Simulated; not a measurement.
InMo₂N, first-principles data

InMo2N:
```
InMo2N
1.0
    3.22107     0.00000     0.00000
   -1.61054     2.78953     0.00000
    0.00000     0.00000    13.39250
In Mo N
2 4 2
Direct
  0.33333   0.66667   0.75000
  0.66667   0.33333   0.25000
  0.33333   0.66667   0.07469
  0.66667   0.33333   0.57469
  0.66667   0.33333   0.92531
  0.33333   0.66667   0.42531
  0.00000   0.00000   0.00000
  0.00000   0.00000   0.50000
```

Space group P6_3/mmc (No. 194); conventional cell a = b = 3.2211 Å, c = 13.3925 Å, α = β = 90.00°, γ = 120.00°.

Method: DFT-PBE with PAW potentials. Structure relaxed to zero pressure with the same functional. Other levels are named where they apply.

**Cell and energy**

```yaml
volume_per_atom: 15.04 Å³
density: 8.85 g/cm³
Formation energy from the elements (no fitted shifts): -0.007 eV/atom
```

**Electronic structure**

```yaml
electronic_character: metallic (no gap)
Density of states at the Fermi level: 0.98 states/eV per atom (mean over ±0.08 eV)
Gap with spin–orbit coupling: none (metallic)
```

**Magnetism**

```yaml
magnetic_order: non-magnetic (starting moments vanished)
```

The start of the workflow was typed in or built on a structure type; neither database checked (COD, Materials Project) lists it. Its standing as an ambient phase is unchecked. The cell was relaxed with PBE under the symmetry of its start; its stability against distortions is not shown here. The workflow began spin-polarised and lost its moments. The references are the lowest solids computed at this level, not always the standard phases (solids in place of the gases). Spin–orbit coupling is left out wherever it is not named.

Potentials: the earlier of the program's two PAW sets.
